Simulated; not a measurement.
An input for a plane-wave PAW code:

```yaml
crystal:
  lattice:
    - [4.3606867542, 0.0, 0.0]
    - [-2.1803433771, 3.776465507, 0.0]
    - [0.0, 0.0, 3.8088296568]
  atoms:
    - { symbol: Pa, position: [0.0, 0.0, 0.0], spin: 0.05 }
    - { symbol: Ge, position: [0.3333333333, 0.6666666667, 0.5] }
    - { symbol: Ge, position: [0.6666666667, 0.3333333333, 0.5] }
basis:
  ecutwfc: 420
  ecutrho_ratio: 4
kpoints:
  mp_grid: { grid: [8, 8, 8] }
hamiltonian:
  xc: pbesol
scf:
  occupations: { method: gaussian, width: 0.05 }
output:
  forces: true
  stress: true
  eigenvalues: true
  populations: true
  write_density: true
  write_potential: true
  elf: true
  volumetric_format: npy
magnetization:
  spin_polarized: true
relax:
  f_tol: 0.01
  max_steps: 40
  cell: { stress_tol: 0.1, fix: [volume] }
```

Launched as:
```sh
dft run input.yaml --threads 4 --pin off --max-ram 4096MiB --backend cpu --events-out ev --progress --plain --runs-dir out
```

The start was a prototype's sites filled with these elements, not a measured cell.

Task: What will the run give?

Result: Energy lowered by 0.1 meV/atom, pressure -4.0 GPa, gap on the mesh zero (metallic), no spin moment left (PBEsol, scalar-relativistic).

Task: About how long does the run take on 4 threads of Arm Neoverse V2, on a shared host, and how much memory does it need?

Result: About 11 s, with a peak of 0.5 GiB.

What the program printed, in part:

```
band count auto-derived: 30 (N_el = 41.0; filled up to band 21; 25 by the electrons, moments and atoms)
Pseudopotentials: kind: paw
Pseudopotential: Pa, paw, valence charge 13, recommended cutoff 420 eV (normal), Pa.paw
Pseudopotential: Ge, paw, valence charge 14, recommended cutoff 420 eV (normal), Ge.paw
Crystal: 3 atoms, lattice volume = 62.724 Å³
Basis set: ecut = 420 eV, 1207 PW (Γ), exchange–correlation on 60×60×54 points (8 copies of the dense FFT grid, shifted against one another)
Bands: 30, of which v1, the nominal top of the filled ones, is band 21 counted from 1 (20 counted from 0)
Symmetry: 24 space group operations
Space group: P6/mmm (ITA 191), of the structure as read, at distance tolerance 4.0e-5 Å
Magnetic group: BNS 191.233 (UNI 1463), of the structure as read, at distance tolerance 4.0e-5 Å
k-points: 50 of 512
Initial density: superposition of atomic densities (chi_scale 0.1, normalization cell)
Starting moments: Σ|m| = 0.05 μB on 1 of 3 sites
Initial wavefunctions: pseudopotential atomic-orbital guess
Functional: x = pbesol(κ = 0.804, μ = 0.12346), c = pbesol(β = 0.046)
iter 1 solved again at ethr=2.52e-3 eV; its pass at ethr=3.10e-3 eV (dr2=1.03e0 eV) is discarded
```

```
SCF iter   1: F=—  HF=-21975.173076 eV  |F-HF|=—  |Δ(HF+E_count)|=         —  Δρ=4.64e-2 (↑4.64e-2 ↓2.51e-2)  dr2=1.04e0  dr2_m=6.51e-1  M=0.195 μB ∫|m|=0.224 μB
Mixer restart at iter 1: flushing history
SCF iter   2: F=—  HF=-21975.011011 eV  |F-HF|=—  |Δ(HF+E_count)|=   1.62e-1  Δρ=3.41e-2 (↑3.41e-2 ↓1.85e-2)  dr2=6.16e-1  dr2_m=3.46e-1  M=0.156 μB ∫|m|=0.181 μB
SCF iter   3: F=—  HF=-21974.765122 eV  |F-HF|=—  |Δ(HF+E_count)|=   2.46e-1  Δρ=2.55e-3 (↑2.15e-3 ↓2.55e-3)  dr2=1.49e-2  dr2_m=2.39e-4  M=0.032 μB ∫|m|=0.038 μB
SCF iter   4: F=—  HF=-21974.779062 eV  |F-HF|=—  |Δ(HF+E_count)|=   1.39e-2  Δρ=2.07e-3 (↑1.71e-3 ↓2.07e-3)  dr2=9.73e-3  dr2_m=7.79e-5  M=0.020 μB ∫|m|=0.023 μB
SCF iter   5: F=—  HF=-21974.804338 eV  |F-HF|=—  |Δ(HF+E_count)|=   2.53e-2  Δρ=1.44e-3 (↑1.17e-3 ↓1.44e-3)  dr2=6.11e-3  dr2_m=1.72e-5  M=0.008 μB ∫|m|=0.010 μB
SCF iter   6: F=—  HF=-21974.812833 eV  |F-HF|=—  |Δ(HF+E_count)|=   8.49e-3  Δρ=2.08e-4 (↑1.46e-4 ↓2.08e-4)  dr2=9.74e-5  dr2_m=2.86e-6  M=0.002 μB ∫|m|=0.003 μB
SCF iter   7: F=—  HF=-21974.812818 eV  |F-HF|=—  |Δ(HF+E_count)|=   1.56e-5  Δρ=6.03e-5 (↑6.03e-5 ↓5.84e-5)  dr2=9.11e-6  dr2_m=8.03e-7  M=0.001 μB ∫|m|=0.001 μB
SCF iter   8: F=—  HF=-21974.812815 eV  |F-HF|=—  |Δ(HF+E_count)|=   2.53e-6  Δρ=2.60e-5 (↑2.60e-5 ↓1.97e-5)  dr2=1.90e-6  dr2_m=1.14e-8  M=0.000 μB ∫|m|=0.000 μB
SCF iter   9: F=—  HF=-21974.812817 eV  |F-HF|=—  |Δ(HF+E_count)|=   2.17e-6  Δρ=2.39e-6 (↑2.30e-6 ↓2.39e-6)  dr2=2.27e-8  dr2_m=8.08e-11  M= 0.000 μB ∫|m|=0.000 μB
...
SCF 1 converged in 11 iterations: F = -21974.812817 eV  dr2 = 8.94e-10
SCF 2 converged in 6 iterations: F = -21974.812987 eV  dr2 = 4.38e-8
...
SCF iter   4: F=—  HF=-21974.812986 eV  |F-HF|=—  |Δ(HF+E_count)|=   3.33e-7  Δρ=2.78e-7 (↑2.72e-7 ↓2.78e-7)  dr2=3.01e-10  dr2_m=6.41e-15  M= 0.000 μB ∫|m|=0.000 μB
SCF iter   5: F=—  HF=-21974.812986 eV  |F-HF|=—  |Δ(HF+E_count)|=  3.64e-11  Δρ=1.27e-7 (↑1.27e-7 ↓1.26e-7)  dr2=5.41e-11  dr2_m=6.53e-16  M= 0.000 μB ∫|m|=0.000 μB
SCF iter   6: F=-21974.812986 eV  HF=-21974.812986 eV  |F-HF|=3.64e-12  |Δ(HF+E_count)|=  1.46e-11  Δρ=3.81e-8 (↑3.75e-8 ↓3.81e-8)  dr2=3.65e-12  dr2_m=2.30e-16  M=0.000 μB ∫|m|=0.000 μB
SCF 3 converged in 6 iterations: F = -21974.812986 eV  dr2 = 3.65e-12
```

```
SCF converged after 6 iterations
Magnetization: 0.0000 μB (20.5000 up, 20.5000 down)
Absolute magnetization: 0.0000 μB (∫|ρ↑−ρ↓|, with the PAW one-centre terms)
Per-site moments (μB) at R_I (Å): [(0.00000, 1.30231), (0.00000, 1.03739), (0.00000, 1.03739)]
Free energy (F): -21974.812986 eV
E sigma→0 (E₀):  -21974.810593 eV
Entropy (-TS):   -0.004786 eV (-1.595 meV/atom)
Fermi energy:    14.706108 eV
--- Forces (eV/Å), atoms counted from 1 ---
  atom   1  Pa     0.00000000     0.00000000     0.00000000
  atom   2  Ge     0.00000000     0.00000000     0.00000000
  atom   3  Ge     0.00000000     0.00000000     0.00000000
--- Stress (GPa, compression-positive) ---
       -4.045700       0.000000       0.000000
        0.000000      -4.045700       0.000000
        0.000000       0.000000      -3.952780
  P = ⅓ Tr σ = -4.0147 GPa (-40.147 kbar)
--- Relaxed structure (2 steps of the walk, 2 accepted, 1 SCFs on fresh bases) ---
  F+E_penalty+E_count = -21974.81298611 eV   max|allowed force component| = 2.220e-16 eV/Å   (the final SCF, on the basis selected at the relaxed cell)
  cell:  # Å, volume = 62.7237 Å³
    - [4.35593, 0.0, 0.0]
    - [-2.17796, 3.77234, 0.0]
    - [0.0, 0.0, 3.81716]
  atoms:
    - { symbol: Pa, position: [0.00000, 0.00000, 0.0] }
    - { symbol: Ge, position: [0.33333, 0.66667, 0.50000] }
    - { symbol: Ge, position: [0.66667, 0.33333, 0.50000] }
--- Löwdin populations: 3 sites ---
  site symbol       q [e]    m [muB]
     0     Pa     13.1808     0.0000
     1     Ge     13.8733     0.0000
     2     Ge     13.8733     0.0000
```

These numbers lack spin–orbit coupling. The starting moments died out; a magnetic state reached from other starts isn't excluded.
